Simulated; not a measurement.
A trial form of SnCl₂

The calculation used DFT PBE, scalar-relativistic, plane waves, PAW. Cutoff 420 eV, Gaussian smearing, Γ-centred meshes. Cell and atoms relax first on a coarse mesh and then on a finer one. In between, the cell is made exact in the group found at 0.06 Å. In metals the finer mesh still leaves noise of several meV/atom or more. The steps can't lower the symmetry of their start. No spin polarisation.

A trial structure of SnCl₂ was built thus: random cell by space group and Wyckoff sites (P6/mmm, No. 191). The dimensions are guesses.

```cif
data_structure
_symmetry_space_group_name_H-M 'P6/mmm'
_symmetry_Int_Tables_number 191
_cell_length_a 4.6499
_cell_length_b 4.6499
_cell_length_c 9.3546
_cell_angle_alpha 90.000
_cell_angle_beta 90.000
_cell_angle_gamma 120.000
_cell_volume 175.16
loop_
_atom_site_label
_atom_site_type_symbol
_atom_site_symmetry_multiplicity
_atom_site_Wyckoff_symbol
_atom_site_fract_x
_atom_site_fract_y
_atom_site_fract_z
_atom_site_occupancy
Sn1 Sn 2 e 0.00000 0.00000 0.16690 1
Cl1 Cl 3 g 0.50000 0.00000 0.50000 1
Cl2 Cl 1 b 0.00000 0.00000 0.50000 1
```

Energies over the elements count from the elements' standard structures at the same level (Cl₂ as a molecule), with no fitted energy shifts. The references include grey tin.

Task: Describe the relaxed structure.

Result: The symmetry stays P6/mmm (No. 191). The volume per atom grows by 67.6 %, from 29.2 to 48.9 Å³. The shortest distance goes from 2.32 Å (Cl–Cl) to 2.38 Å (Sn–Cl). The ratio c/a of the conventional cell changes by a factor of 0.60. The energy falls by about 1.2 eV/atom (the start's value is from the coarse mesh). Conventional cell: a = 6.554 Å, c = 7.892 Å. 

Space group P6/mmm (No. 191). a = 6.554 Å, b = 6.554 Å, c = 7.892 Å, α = 90.00°, β = 90.00°, γ = 120.00°
```json
{"atom": "Sn", "site": "2e", "symmetry": "6mm", "x": "0.0000", "y": "0.0000", "z": "0.1980"}
{"atom": "Cl", "site": "3g", "symmetry": "mmm", "x": "0.5000", "y": "0.0000", "z": "0.5000"}
{"atom": "Cl", "site": "1b", "symmetry": "6/mmm", "x": "0.0000", "y": "0.0000", "z": "0.5000"}
```

Task: How does it come out in energy, and is it a metal?

Result:

| Quantity | Value |
| --- | --- |
| Formation energy | +0.45 eV/atom |
| Gap on the 6×6×6 mesh of the 6-atom cell | 0 eV (a metal) |

It can't be a ground state, since the elements alone are lower.

The last run used Gaussian smearing of 0.10 eV. Weakly bound directions are ill-defined at this level, which has no dispersion term. The cell is a metal run without spin; a magnetic state may lie lower. A structure relaxed within its symmetry needn't be a true minimum. In all, the 3 runs took 2.2 min on 1 thread of INTEL(R) XEON(R) PLATINUM 8581C CPU @ 2.30GHz (Emerald Rapids) (shared host).
